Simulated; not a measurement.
SiC (rock salt) was relaxed and computed twice (plane waves, PAW), once with PBE and once with r²SCAN.

|  | run 1 | run 2 |
|---|---|---|
| cell | a = b = c = 4.0554 Å, α = β = γ = 90.00° | a = b = c = 4.028 Å, α = β = γ = 90.00° |
| ΔH_f (eV/atom) | 0.53 | 0.53 |
| B₀ by P(V) fit (GPa) | 244 | 266 |

Problem. Which run used which functional?

Solution. Run 1 is PBE, run 2 is r²SCAN.

Not the usual ambient phase: SiC, rock salt. All cells were relaxed under the symmetry of their starts (and spin orders); stability against distortions was not tested throughout.

Potentials: the earlier of the program's two PAW sets. The files were generated under PBE; for other functionals the program regenerates the frozen cores, and for LDA and PBEsol the local potential too.

The program is a plane-wave DFT code.

Formation energies count from the lowest solids of the elements computed at the same level, not from gases.
